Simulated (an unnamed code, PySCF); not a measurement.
A molecule has these computed properties:

```
Item                                                                                                                                                                                                   Result
-------------------------------------------------------------------------------------------------------------------------------------------------------------------------------------------------  ----------
orbital gap (HF/def2-TZVPD, PySCF; gas phase, geometry B3LYP-D3(BJ)/def2-TZVP)                                                                                                                       10.49 eV
vertical electron affinity (to the doublet; negative means unbound) (CCSD(T)/CBS(def2-TZVPPD,def2-QZVPPD), the unnamed code; geometry B3LYP-D3(BJ)/def2-TZVP (unnamed code). Frozen core, no spin-orbit coupling)     6.68 eV
mean static polarisability (PBE/def2-TZVPD, PySCF; gas phase, geometry B3LYP-D3(BJ)/def2-TZVP)                                                                                                     51.5 bohr³
mean static polarisability (B3LYP/def2-TZVPD, PySCF; gas phase, geometry B3LYP-D3(BJ)/def2-TZVP)                                                                                                   51.0 bohr³
vertical ionisation energy (to the doublet) (CCSD(T)/CBS(def2-TZVPPD,def2-QZVPPD), the unnamed code; geometry B3LYP-D3(BJ)/def2-TZVP (unnamed code). Frozen core, no spin-orbit coupling)                            16.16 eV
highest occupied level (B3LYP/def2-TZVPD, PySCF; gas phase, geometry B3LYP-D3(BJ)/def2-TZVP)                                                                                                        -13.65 eV
orbital gap (B3LYP/def2-TZVPD, PySCF; gas phase, geometry B3LYP-D3(BJ)/def2-TZVP)                                                                                                                     4.63 eV
highest occupied level (PBE/def2-TZVPD, PySCF; gas phase, geometry B3LYP-D3(BJ)/def2-TZVP)                                                                                                          -12.77 eV
mean static polarisability (HF/def2-TZVPD, PySCF; gas phase, geometry B3LYP-D3(BJ)/def2-TZVP)                                                                                                      49.8 bohr³
```

**Question.** Which substance is it?
(A) BrClFGa (SMILES [F][Ga]([Cl])[Br])
(B) BrPb+ (SMILES [Br][Pb+])
(C) AlBr2+ (SMILES [Br][Al+][Br])
(D) HIPb (SMILES [I][PbH])

**Answer.** B, BrPb+ (SMILES [Br][Pb+]). The others differ: AlBr2+ (SMILES [Br][Al+][Br]) has mean static polarisability 61.7 bohr³ (PBE/def2-TZVPD, PySCF) and orbital gap 12.28 eV (HF/def2-TZVPD, PySCF; gas phase, geometry PBE-D3(BJ)/def2-TZVP); BrClFGa (SMILES [F][Ga]([Cl])[Br]) has highest occupied level -7.90 eV (PBE/def2-TZVPD, PySCF; gas phase, geometry B3LYP-D3(BJ)/def2-SVP) and mean static polarisability 65.5 bohr³ (PBE/def2-TZVPD, PySCF; gas phase, geometry B3LYP-D3(BJ)/def2-SVP); HIPb (SMILES [I][PbH]) has highest occupied level -5.77 eV (PBE/def2-TZVPD, PySCF) and mean static polarisability 91.2 bohr³ (PBE/def2-TZVPD, PySCF).

The unnamed code is a first-principles code.
